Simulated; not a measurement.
NbSnSe in space group P4/nmm (No. 129; Nb on 2c, Sn on 2a, Se on 2c) under volume change, PBEsol (plane waves, PAW), shape and atoms relaxed at each volume.

```csv
V (Å³/atom),E − E(relaxed) (meV/atom),P (GPa)
18.139,70.9,13.85
18.737,29.6,8.43
19.335,7.0,3.85
19.933,0.0,0.00
20.530,6.2,-3.24
21.128,23.6,-5.97
21.726,50.3,-8.26
```

### Question
What does a third-order Birch–Murnaghan fit give for V₀, B₀ and B′?

### Answer
V₀ = 19.93 Å³/atom, B₀ = 118 GPa, B′ = 4.7.

The start of the workflow was typed in or built on a structure type; neither database checked (COD, Materials Project) lists it. Its standing as an ambient phase is unchecked. Symmetry was held in the PBEsol relaxation; whether a distortion lowers the energy is not shown. The workflow began spin-polarised and lost its moments. The volume moved by -19 % from the start of the relaxation. Spin–orbit coupling is left out wherever it is not named.

Potentials: the earlier of the program's two PAW sets. The files were generated under PBE; for other functionals the program regenerates the frozen cores, and for LDA and PBEsol the local potential too.
